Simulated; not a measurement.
Data sheet: MgNi3C (DFT)

MgNi₃C:
```xyz
5
Lattice="3.7720 0.0000 0.0000 0.0000 3.7720 0.0000 0.0000 0.0000 3.7720" Properties=species:S:1:pos:R:3 pbc="T T T"
Mg     0.0000     0.0000     0.0000
Ni     0.0000     1.8860     1.8860
Ni     1.8860     0.0000     1.8860
Ni     1.8860     1.8860     0.0000
C      1.8860     1.8860     1.8860
```

Space group Pm-3m (No. 221), anti-perovskite; conventional cell a = b = c = 3.772 Å, α = β = γ = 90.00°.

Method: PBEsol in a plane-wave PAW code. The cell and atoms are relaxed at this level. Other levels are named where they apply.

### Cell and energy

| Property | Value |
|---|---|
| Volume per atom | 10.73 Å³ |
| Density | 6.57 g/cm³ |
| Formation energy from the elements (no fitted shifts) | -16 kJ/mol of atoms |

### Electronic structure

| Item | Result |
|---|---|
| Electronic character | metallic (no gap) |
| Density of states at the Fermi level | 1.4 states/eV per atom (mean over ±0.08 eV) |

### Magnetism

| Item | Result |
|---|---|
| Magnetic order | non-magnetic (starting moments vanished) |

### Mechanics

| Property | Value |
|---|---|
| Bulk modulus (Birch–Murnaghan fit) | 1930 kbar |
| Pressure derivative B′ | 4.4 |
| Elastic constants (relaxed ions, GPa) | C11 = 358, C12 = 110, C44 = 48.1 |
| Mechanical stability | stable (all eigenvalues of C positive) |
| Hill bulk and shear moduli | 193 and 71.1 GPa |
| Young's modulus | 190 GPa |
| Poisson's ratio | 0.34 |
| Debye temperature from the elastic constants | 498 K |

### Phonons

| Item | Value |
|---|---|
| Highest zone-centre frequency | 605 cm⁻¹ |
| Zone-centre stability | no imaginary mode at Γ |

The workflow started from a Materials Project entry (that database holds measured and hypothetical structures alike); the Crystallography Open Database files this formula in space group No. 221, but the cells were not matched. Its standing as an ambient phase is unchecked. The cell was relaxed with PBEsol under the symmetry of its start. The workflow began spin-polarised and lost its moments. As this level gives no gap, shear constants depend on the k-mesh and smearing (Fermi–Dirac, 0.1 eV here). As this level gives no gap, phonon frequencies hold no LO–TO term and depend on the k-mesh and smearing (Fermi–Dirac, 0.1 eV here). The references are the lowest solids computed at this level, not always the standard phases.

Potentials: the later of the program's two PAW sets.
